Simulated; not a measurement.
SiGe (wurtzite, space group No. 186) under volume change, the unnamed program at the LDA level (PAW), shape and atoms relaxed at each volume.

```tsv
V (Å³/atom)	E − E(relaxed) (meV/atom)	P (GPa)	gap on the k-mesh (eV)
18.869	52.9	9.88	0.15
19.491	22.2	6.04	0.21
20.113	5.2	2.77	0.27
20.735	0.0	0.00	0.32
21.357	4.7	-2.35	0.34
21.979	17.8	-4.34	0.26
22.601	38.0	-6.02	0.18
```

Problem. What does a third-order Birch–Murnaghan fit give for V₀, B₀ and B′?

Solution. V₀ = 20.74 Å³/atom, B₀ = 84.8 GPa, B′ = 4.5.

Space group P6_3mc (wurtzite). The first step of the workflow began from a Materials Project structure, measured or hypothetical; the Crystallography Open Database copy checked does not list it. Whether it is the stable phase at ambient conditions was not checked. The cell was relaxed with LDA under the symmetry of its start; whether a distortion lowers the energy is not shown. Spin–orbit coupling is left out wherever it is not named.

Potentials: the earlier of the program's two PAW sets. The files were generated under PBE; for other functionals the program regenerates the frozen cores, and for LDA and PBEsol the local potential too.
